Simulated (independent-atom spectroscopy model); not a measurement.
## X-ray reflectivity of SrTiO₃ / La₂O₃ / TiN / MgF₂ / Si

Calculated: specular X-ray reflectivity by Parratt recursion with Névot-Croce roughness and Henke factors; no beam divergence or background; θ is the grazing angle of incidence, not 2θ. Photon energy 8047.8 eV; layers from the top.

```csv
layer,density (g/cm³),thickness (nm),roughness of its top (nm)
SrTiO₃,4.49,13,0.32
La₂O₃,6.18,23.5,0.96
TiN,4.52,5.45,0.67
MgF₂,2.69,2.87,0.87
Si,2.33,substrate,0.2
```

(θ (°), log₁₀ R): (0.070, -0.01), (0.090, -0.01), (0.110, -0.02), (0.130, -0.02), (0.150, -0.02), (0.170, -0.03), (0.190, -0.03), (0.210, -0.04), (0.230, -0.05), (0.250, -0.06), (0.270, -0.09), (0.290, -0.13), (0.310, -0.26), (0.330, -0.68), (0.350, -1.60), (0.370, -1.71), (0.390, -1.58), (0.410, -1.41), (0.430, -1.44), (0.450, -1.51), (0.470, -1.56), (0.490, -1.69), (0.510, -1.92), (0.530, -2.06), (0.550, -2.10), (0.570, -2.26), (0.590, -2.66), (0.610, -2.87), (0.630, -2.55), (0.650, -2.44), (0.670, -2.58), (0.690, -2.83), (0.710, -2.74), (0.730, -2.51), (0.750, -2.46), (0.770, -2.61), (0.790, -2.91), (0.810, -3.10), (0.830, -2.94), (0.850, -2.85), (0.870, -2.98), (0.890, -3.34), (0.910, -3.67), (0.930, -3.39), (0.950, -3.19), (0.970, -3.21), (0.990, -3.41), (1.010, -3.59), (1.030, -3.45), (1.050, -3.29), (1.070, -3.28), (1.090, -3.42), (1.110, -3.60), (1.130, -3.65), (1.150, -3.61), (1.170, -3.62), (1.190, -3.73), (1.210, -3.86), (1.230, -3.89), (1.250, -3.87)

The reflectivity stays below one half from 0.33° on. Away from its ends the grid shows 7 minima deeper than 0.02 in log₁₀ R, and log₁₀ R is -3.9 at 1.25°.
